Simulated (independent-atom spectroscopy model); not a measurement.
## X-ray reflectivity of ZnSe / Al₂O₃

Calculated: specular X-ray reflectivity by Parratt recursion with Névot-Croce roughness and Henke factors; no beam divergence or background; θ is the grazing angle of incidence, not 2θ. Photon energy 17479.3 eV; layers from the top.

```
layer  density (g/cm³)  thickness (nm)  roughness of its top (nm)
 ZnSe             4.98            1.87                       0.62
Al₂O₃             3.95       substrate                       0.62
```

| θ (°) | log₁₀ R |
| --- | --- |
| 0.1 | -0.03 |
| 0.15 | -0.94 |
| 0.2 | -1.74 |
| 0.25 | -2.22 |
| 0.3 | -2.59 |
| 0.35 | -2.89 |
| 0.4 | -3.17 |
| 0.45 | -3.42 |
| 0.5 | -3.66 |
| 0.55 | -3.90 |
| 0.6 | -4.14 |
| 0.65 | -4.39 |
| 0.7 | -4.64 |
| 0.75 | -4.89 |
| 0.8 | -5.15 |
| 0.85 | -5.42 |
| 0.9 | -5.69 |
| 0.95 | -5.97 |
| 1 | -6.25 |
| 1.05 | -6.53 |
| 1.1 | -6.80 |
| 1.15 | -7.07 |
| 1.2 | -7.33 |
| 1.25 | -7.58 |
| 1.3 | -7.82 |
| 1.35 | -8.07 |
| 1.4 | -8.31 |
| 1.45 | -8.57 |
| 1.5 | -8.83 |

The reflectivity stays below one half from 0.15° on. Away from its ends the grid shows no minima deeper than 0.02 in log₁₀ R, and log₁₀ R is -8.8 at 1.5°.
